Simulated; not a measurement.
According to PBEsol in a plane-wave PAW code, Bi$_{2}$Mo in the monoclinic phase (C2/m; Mo on 4i, Bi on 4i, Bi on 4i) relaxes to a = 10.625 Å, b = 3.677 Å, c = 8.332 Å, β = 119.8°. Its formation energy from the elements is 31 kJ/mol-atom, with no fitted shifts.

Electronic character: metallic (no gap).

The start of the workflow was typed in or built on a structure type; neither database checked (COD, Materials Project) lists it. Its standing as an ambient phase is unchecked. The PBEsol relaxation kept the symmetry of its start; whether a distortion lowers the energy is not shown. No spin polarisation was allowed. The volume moved by -18 % from the start of the relaxation. Its formation energy is positive at this level, so the cell may be metastable or incomplete. Axis ratios of metals converge slowly with the k-mesh, so a and c are less sure than the volume. The references are the lowest solids computed at this level, not always the standard phases. Spin–orbit coupling is left out wherever it is not named.

Potentials: the earlier of the program's two PAW sets. The files were generated under PBE; for other functionals the program regenerates the frozen cores, and for LDA and PBEsol the local potential too.
